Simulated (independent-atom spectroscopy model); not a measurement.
# Simulated characterisation of Sm₂Th₃O₉

Density 8.621 g/cm³ (from a DFT-relaxed cell); formula mass 1140 g/mol; mass fractions Sm 26.4 %, Th 61.0 %, O 12.6 %.

**Electron-excited X-ray lines.** Simulated for a thin foil from relativistic binary-encounter-Bethe cross sections with tabulated yields, Coster-Kronig feeding and branching; no absorption or detector response. Only a fixed set of main lines is modelled (Kα, Kβ; from Sc Lℓ, Lη, Lα, Lβ1-4,6,15, Lγ1-3; from Gd Mα and Mβ, which are rough), and Siegbahn partners within 80 eV are merged at their weighted mean. Lines under 0.5 % are left out.

Conditions: 200 keV beam, spectrum up to 20 keV.

| energy (keV) | assignment | relative intensity |
| --- | --- | --- |
| 0.525 | O Kα1,2 | 84.1 |
| 2.996 | Th Mα1,2 | 100.0 |
| 3.147 | Th Mβ | 58.5 |
| 4.993 | Sm Lℓ | 1.4 |
| 5.633 | Sm Lα1,2 | 34.7 |
| 6.196 | Sm Lβ4 | 2.3 |
| 6.206 | Sm Lβ1 | 15.4 |
| 6.317 | Sm Lβ3 | 3.4 |
| 6.587 | Sm Lβ2,15 | 5.8 |
| 7.183 | Sm Lγ1 | 2.6 |
| 7.482 | Sm Lγ2,3 | 1.4 |
| 11.118 | Th Lℓ | 2.9 |
| 12.809 | Th Lα2 | 4.9 |
| 12.968 | Th Lα1 | 43.3 |
| 14.970 | Th Lβ6 | 0.73 |
| 15.619 | Th Lβ2,15 | 9.9 |
| 15.641 | Th Lβ4 | 2.1 |
| 16.202 | Th Lβ1 | 15.4 |
| 16.426 | Th Lβ3 | 1.9 |
| 18.980 | Th Lγ1 | 3.4 |
| 19.304 | Th Lγ2 | 0.56 |
| 19.505 | Th Lγ3 | 0.58 |

**X-ray optical constants.** With n = 1 − δ + iβ, δ and β are computed by summing Henke factors over the formula unit; they are rough near edges. The attenuation length counts photoabsorption alone, and no critical angle is given where β exceeds 0.3 δ.

```tsv
hν (eV)	δ	β	attenuation length (μm)	critical angle (°)
277	7.725e-03	1.641e-03	0.217	7.12
820	1.174e-03	6.640e-04	0.181	–
929.7	9.395e-04	4.947e-04	0.215	–
1253.6	6.143e-04	3.366e-04	0.234	–
1370	5.450e-04	2.715e-04	0.265	–
2293.2	2.311e-04	5.738e-05	0.750	1.23
2610	1.780e-04	3.721e-05	1.02	1.08
4510.8	6.438e-05	1.550e-05	1.41	0.650
12700	8.802e-06	6.213e-07	12.5	0.240
17479.3	4.585e-06	3.473e-07	16.3	0.173
```

The total electron density is 2.12 per Å³.
